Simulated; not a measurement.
According to plane-wave PAW r²SCAN, C in the trigonal phase (R-3m; C on 6c, C on 6c, C on 6c) relaxes to a = 2.508 Å, c = 18.674 Å. C on 6c has 4 nearest neighbours from 1.54 Å (tetrahedral); C on 6c has 4 nearest neighbours from 1.54 Å (tetrahedral); C on 6c has 4 nearest neighbours from 1.54 Å (tetrahedral).

It is gapped at this level: 4.72 eV (indirect). HSE06 on the same cell gives 5.67 eV. Electrons at the band edge weigh 0.21, 0.77, 1.9 mₑ (principal values).

The bulk modulus is 451 GPa. The relaxed-ion elastic constants in GPa are C11 = 1230, C12 = 93.2, C13 = 24.4, C14 = 15.1, C33 = 1310, C44 = 499. The elastic constants imply a Debye temperature near 2280 K.

The start of the workflow was typed in or built on a structure type; the Crystallography Open Database files this formula in space group No. 166, but the cells were not matched. It is not the phase usual at ambient conditions (space group No. 194, 227). Symmetry was held in the r²SCAN relaxation; its stability against distortions is not shown here.

Potentials: the later of the program's two PAW sets.
